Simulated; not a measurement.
B$_{6}$P:
Space group R-3m, hexagonal axes (No. 166); a = b = 5.970 Å, c = 11.788 Å, α = β = 90.00°, γ = 120.00°

| atom | site | symmetry | x | y | z |
|---|---|---|---|---|---|
| B | 18h | .m | 0.1554 | 0.3109 | 0.0284 |
| B | 18h | .m | 0.2087 | 0.1043 | 0.1176 |
| P | 6c | 3m | 0.0000 | 0.0000 | 0.4050 |
(The calculation used a cell of 14 atoms; values per cell refer to that cell.)

Relaxed at zero pressure with the unnamed program at the PBEsol level (PAW).

Task: The volume is lowered by 9 % and shape and atoms relax at that volume. What pressure results, and how do the axes share the change?

Result: 22.8 GPa; a -2.8 %, b -2.8 %, c -3.7 %; the energy rises by 52 meV/atom.

Task: The gap sampled on the k-mesh is 2.40 eV before. And after?

Result: 2.38 eV.

Task: Give the new structure.

Result: 
Space group R-3m, hexagonal axes (No. 166); a = b = 5.803 Å, c = 11.352 Å, α = β = 90.00°, γ = 120.00°

```
atom  site  symmetry       x       y       z
----  ----  --------  ------  ------  ------
B      18h        .m  0.1560  0.3120  0.0284
B      18h        .m  0.2073  0.1037  0.1190
P       6c        3m  0.0000  0.0000  0.4047
```

The phase is kept; no other phase was compared at this pressure.

The first step of the workflow began from a Materials Project structure, measured or hypothetical; the Crystallography Open Database copy checked does not list it. Whether it is the stable phase at ambient conditions was not checked. The cell was relaxed with PBEsol under the symmetry of its start; whether a distortion lowers the energy is not shown.

Potentials: the later of the program's two PAW sets.
